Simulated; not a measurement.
CaGaN:
```yaml
crystal:
  lattice:
    - [3.55833, 0.00000, 0.00000]
    - [0.00000, 3.55833, 0.00000]
    - [0.00000, 0.00000, 7.51257]
  atoms:
    - { symbol: Ca, position: [0.50000, 0.00000, 0.64872] }
    - { symbol: Ca, position: [0.00000, 0.50000, 0.35128] }
    - { symbol: Ga, position: [0.00000, 0.50000, 0.91740] }
    - { symbol: Ga, position: [0.50000, 0.00000, 0.08260] }
    - { symbol: N, position: [0.00000, 0.50000, 0.67230] }
    - { symbol: N, position: [0.50000, 0.00000, 0.32770] }
```

Relaxed with r²SCAN. Special points in fractions of this cell's reciprocal vectors: Γ (0.000, 0.000, 0.000); X (0.000, 0.500, 0.000); M (0.500, 0.500, 0.000); Z (0.000, 0.000, 0.500); R (0.000, 0.500, 0.500); A (0.500, 0.500, 0.500).

### Question
List the band energies nearest the Fermi level at these points for r²SCAN in a plane-wave PAW code.

### Answer
In eV from the Fermi level; about four levels below and three above (degenerate sets whole), none deeper than 8.9 eV; points with the same levels are listed once.

| k | below | above |
|---|---|---|
| Γ | -1.32 -1.32 -0.99 -0.99 | 2.25 2.25 2.35 |
| X | -2.04 -2.04 -1.96 -1.96 | 3.98 3.98 4.99 4.99 |
| M | -1.57 -1.57 -1.00 -1.00 | 3.88 3.88 4.72 4.72 |
| Z | -1.32 -1.32 -1.06 -1.06 | 1.43 2.44 2.75 2.75 |
| R | -2.45 -2.45 -1.96 -1.96 | 3.47 3.47 5.49 5.49 |
| A | -1.03 -1.03 -0.25 -0.25 | 2.10 2.10 5.37 5.37 |

Space group P4/nmm. The workflow started from a Materials Project entry (that database holds measured and hypothetical structures alike); the Crystallography Open Database files this formula in space group No. 129, but the cells were not matched. Whether it is the stable phase at ambient conditions was not checked. Symmetry was held in the r²SCAN relaxation; its stability against distortions is not shown here. Spin–orbit coupling is left out wherever it is not named.

Potentials: the later of the program's two PAW sets.
